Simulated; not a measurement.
# As (A7 type, space group R-3m): scan of one atom of the cell

As (A7 type, space group R-3m)

```
As
1.0
    1.87270     1.08120     3.25149
   -1.87270     1.08120     3.25149
    0.00000    -2.16240     3.25149
As
2
Direct
  0.23274   0.23274   0.23274
  0.76726   0.76726   0.76726
```

In each cell atom 2 (As, nearest neighbour As at 2.517 Å; its periodic images, 3.7 Å or more away, move with it) moves by s·(0.000, 0.000, 1.000) (along Cartesian z), the rest being held.

Calculation: PBEsol-D3(BJ) (plane waves to 420 eV, PAW, scalar-relativistic). k mesh 12×12×12 (Γ-centred), Fermi-Dirac smearing 0.05 eV. Energies are smeared free energies. Stress and pressure are positive under compression. With partly filled bands, energies and forces of such displacements shift with the k mesh and the smearing. F∥ is the force on the atom along that direction. As was relaxed with its symmetry unable to fall. The zero of ΔE is the undisplaced structure.

| s (Å) | ΔE (meV/cell) | F∥ (eV/Å) | P (GPa) |
|---|---|---|---|
| -0.250 | 130 | 0.507 | -4.1 |
| -0.200 | 99 | 0.683 | -3.6 |
| -0.150 | 64 | 0.686 | -2.9 |
| -0.100 | 32 | 0.569 | -2.0 |
| -0.050 | 9 | 0.342 | -1.0 |
| 0.000 | 0 | 0.014 | 0.0 |
| 0.050 | 9 | -0.378 | 1.2 |
| 0.100 | 38 | -0.807 | 2.5 |
| 0.150 | 90 | -1.255 | 3.9 |
| 0.200 | 164 | -1.706 | 5.4 |
| 0.250 | 260 | -2.143 | 6.9 |

What the scan shows:

The energy at s = 0.250 Å is 260 meV/cell and the force along the line at s = -0.250 Å is 0.507 eV/Å. The force constant k = d²E/ds² at s = 0 (finite differences) comes out as 7.31 eV/Å² and the zone-centre optical wavenumber from k is 230 cm⁻¹. Symmetry of the curve: not even: the positive side lies higher at ±0.250 Å. Shape of the curve: a single well with its minimum at or next to zero displacement. Harmonic estimate at the end of the scan: ½ks² = 228 meV/cell against the computed 260 meV/cell, so the well is stiffer than harmonic there.

The 11 points together took around 50 core-seconds (rough).

(A displaced cell: forces are minus the slopes of the energy, force constants its curvatures, and phonons follow from these.)
